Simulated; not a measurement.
ScAs4Si2:
```xyz
7
Lattice="3.7113 0.0000 0.0000 -1.8557 3.2141 0.0000 0.0000 0.0000 46.0000" Properties=species:S:1:pos:R:3 pbc="T T F"
As     0.0000     2.1427    18.0415
Si     1.8557     1.0714    19.0984
As     1.8557     1.0714    21.3994
Sc     0.0000     0.0000    23.0000
As     0.0000     2.1427    24.6006
Si     0.0000     2.1427    26.9016
As     1.8557     1.0714    27.9585
```
The layer is periodic in x and y and isolated along z.

Relaxed with r²SCAN+D4. Special points in fractions of this cell's reciprocal vectors: Γ (0.000, 0.000, 0.000); M (0.500, 0.000, 0.000); K (0.333, 0.333, 0.000).

Question: List the band energies nearest the Fermi level at these points for plane-wave PAW r²SCAN+D4.

Answer: In eV from the Fermi level; about four levels below and three above (degenerate sets whole), none deeper than 8.9 eV; points with the same levels are listed once.

```tsv
k	below	above
Γ	-0.97 -0.97 -0.46 -0.46	1.49 1.49 1.58
M	-2.70 -1.73 -0.99 -0.74	0.13 0.99 1.80
K	-2.64 -1.60 -1.24 -1.24	2.47 2.47 3.11
```

Space group P-3m1 (MA2Z4 (octahedral core, outer Z over the far inner Z)-type). The layer was typed in or built on a layer type; whether it exists free-standing was not checked. Symmetry was held in the r²SCAN+D4 relaxation; its stability against distortions is not shown here. The workflow began spin-polarised and lost its moments. The cell computed holds one Sc atom, so no antiferromagnetic order between Sc atoms was within reach. Scalar-relativistic: spin–orbit coupling is off unless named, which matters more the heavier the elements.

Potentials: the later of the program's two PAW sets.
